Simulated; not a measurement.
Consider the following.

K2LiCuF6:
```xyz
10
Lattice="0.0000 3.9489 3.9489 3.9489 0.0000 3.9489 3.9489 3.9489 0.0000" Properties=species:S:1:pos:R:3 pbc="T T T"
K      1.9745     1.9745     1.9745
K      5.9234     5.9234     5.9234
Li     3.9489     3.9489     3.9489
Cu     0.0000     0.0000     0.0000
F      1.8964     3.9489     3.9489
F      6.0015     3.9489     3.9489
F      3.9489     1.8964     3.9489
F      3.9489     6.0015     3.9489
F      3.9489     3.9489     1.8964
F      3.9489     3.9489     6.0015
```
The run is spin-polarised.

This is the r²SCAN-relaxed structure.

Task: All from plane-wave PAW r²SCAN, unless another level is named. Estimate the Bader charges.

Result: K +0.89, Li +0.93, Cu +1.74, F -0.74 e.

Space group Fm-3m. The workflow started from a Materials Project entry (that database holds measured and hypothetical structures alike); the Crystallography Open Database copy checked does not list it. Whether it is the stable phase at ambient conditions was not checked. Symmetry was held in the r²SCAN relaxation; whether a distortion lowers the energy is not shown. Spin order of the final state: ferromagnetic, chosen from 3 collinear starts compared on coarse meshes (the two antiferromagnetic ones came out marginally lower in energy, which counted as a tie, and ties went to the first), not a proven ground state. Other orbital occupations within this spin state were not tried. No Hubbard U is applied.

Potentials: the later of the program's two PAW sets.
